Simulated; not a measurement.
A scan (energy against volume; even scaling of the relaxed cell, symmetry kept) gave these values. Level of theory: PBEsol (plane waves to 420 eV, PAW, scalar-relativistic).

The bulk modulus at fixed cell shape B₀ (third-order Birch-Murnaghan fit) comes out as 54.6 GPa. The pressure derivative B₀′ (fit) is 3.8 and the equilibrium volume of the fit is 10.83 Å³/atom.

Problem. Of these crystals, all scanned alike, which one is it?
(A) SiO₂ (alpha-cristobalite type, space group P4_12_12)
(B) Se (trigonal-Se type, space group P3_121)
(C) NbP (NbAs type, space group I4_1md)
(D) Li₃N (Li3N type, space group P6/mmm)

Solution. D, Li₃N (Li3N type, space group P6/mmm). The others have, for the bulk modulus at fixed cell shape: SiO2 14.2 GPa, NbP 205 GPa, Se 34.3 GPa

All were relaxed with their symmetry unable to fall. At this level the bands of NbP touch or barely overlap. NbP is run without spin polarisation. The NbAs type is the structure in which NbP is known to crystallise. With the shape held, the modulus is that of even scaling; a crystal free to change shape is softer.

(A scan under strain: stresses follow from slopes of the energy per volume, elastic moduli from its curvatures.)
